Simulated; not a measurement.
Bi₂NiSe₄:
```yaml
crystal:
  lattice:
    - [4.02481, 0.00000, 0.00000]
    - [-2.01241, 3.48559, 0.00000]
    - [0.00000, 0.00000, 46.00000]
  atoms:
    - { symbol: Se, position: [0.00000, 0.00000, 0.60696] }
    - { symbol: Bi, position: [0.66667, 0.33333, 0.42846] }
    - { symbol: Se, position: [0.66667, 0.33333, 0.52659] }
    - { symbol: Bi, position: [0.33333, 0.66667, 0.57154] }
    - { symbol: Se, position: [0.33333, 0.66667, 0.47341] }
    - { symbol: Ni, position: [0.00000, 0.00000, 0.50000] }
    - { symbol: Se, position: [0.00000, 0.00000, 0.39304] }
```
The run is spin-polarised; directions of the spins, atom by atom: 0 0 0 0 0 ↑ 0.
Free-standing layer in the xy plane with vacuum along z and no interaction between images.

In-plane strain on the PBE-relaxed layer, atoms relaxed; PBE in a plane-wave PAW code. Band edges on the k-mesh, from the upper vacuum level. Strained cells keep their symmetry and size, so buckling under compression is not allowed; words on stability below refer to the unstrained layer.

```tsv
strain x / y (%)	ΔE (meV/atom)	tension xx (N/m)	tension yy (N/m)	thickness (Å)	VBM (eV)	CBM (eV)
-2 / -2	6.4	-2.67	-2.67	10.04	-4.95	-4.78
-1 / 0	?	?	?	?	?	?
0 / 0	0.0	0.00	0.00	9.84	-5.09	-4.88
1 / 0	0.6	0.90	0.30	9.79	-5.10	-4.90
2 / 2	?	?	?	?	?	?
```

Task: Some entries are withheld; supply them.

Result: 
- -1 / 0, ΔE (meV/atom): 0.6
- -1 / 0, tension xx (N/m): -0.96
- -1 / 0, tension yy (N/m): -0.29
- -1 / 0, thickness (Å): 9.89
- -1 / 0, VBM (eV): -5.04
- -1 / 0, CBM (eV): -4.85
- 2 / 2, ΔE (meV/atom): 6.0
- 2 / 2, tension xx (N/m): 2.29
- 2 / 2, tension yy (N/m): 2.29
- 2 / 2, thickness (Å): 9.64
- 2 / 2, VBM (eV): -5.24
- 2 / 2, CBM (eV): -4.98

Space group P-3m1 (MnBi2Te4-type). The layer was typed in or built on a layer type; whether it exists free-standing was not checked. The PBE relaxation kept the symmetry of its start; whether a distortion lowers the energy is not shown. Magnetic state: ferromagnetic, the only order run, not a proven ground state. The cell computed holds one magnetic atom, so no antiferromagnetic order was within reach. No Hubbard U is applied. Scalar-relativistic: spin–orbit coupling is off unless named, which matters more the heavier the elements.

Potentials: the later of the program's two PAW sets.

Edges and masses are those of Kohn–Sham bands, whose gap is no quasiparticle gap.
